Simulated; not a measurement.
A starting guess for Ir:

```yaml
crystal:
  lattice:
    - [2.51218, 0.00000, 0.00000]
    - [0.00000, 2.51218, 0.00000]
    - [0.00000, 0.00000, 2.51218]
  atoms:
    - { symbol: Ir, position: [0.00000, 0.00000, 0.00000] }
```

Task: What pressure does PBE in a plane-wave PAW code find here?

Result: 20.4 GPa.

Task: Cell and atoms are relaxed under the start's symmetry. What changes?

Result: The volume grows by 7.3 % and the energy changes by -68 meV/atom; space group Pm-3m. Structure at the end of this first relaxation, on a 13×13×13 k-mesh:
```yaml
crystal:
  lattice:
    - [2.57176, 0.00000, 0.00000]
    - [0.00000, 2.57176, 0.00000]
    - [0.00000, 0.00000, 2.57176]
  atoms:
    - { symbol: Ir, position: [0.00000, 0.00000, 0.00000] }
```

The cell is a constructed one: a structure type filled with these elements; neither database checked (COD, Materials Project) lists it. It is not the phase usual at ambient conditions (space group No. 225). Symmetry was held in the PBE relaxation; whether a distortion lowers the energy is not shown. The run is not spin-polarised. Scalar-relativistic: spin–orbit coupling is off unless named, which matters more the heavier the elements.

Potentials: the later of the program's two PAW sets.
